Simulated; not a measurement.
TaTe (rock salt), relaxed and computed with several functionals (plane waves, PAW).

| functional | a (Å) | ΔH_f (eV/atom) | B₀ by P(V) fit (GPa) |
|---|---|---|---|
| PBE | 5.698 | 0.81 | 105 |
| r²SCAN | 5.666 | 0.82 | 114 |
| PBEsol | 5.622 | 0.76 | 118 |

Typed or built starts, not in the databases checked: TaTe, rock salt. Unstable at this level: TaTe, rock salt with r²SCAN; TaTe, rock salt with PBEsol. All cells were relaxed under the symmetry of their starts (and spin orders); stability against distortions was not tested throughout. Rows with no word on spin ran without spin polarisation. Scalar-relativistic: spin–orbit coupling is off unless named, which matters more the heavier the elements.

Potentials: the later of the program's two PAW sets.

The program is a plane-wave DFT code.

Formation energies count from the lowest solids of the elements computed at the same level, not from gases.
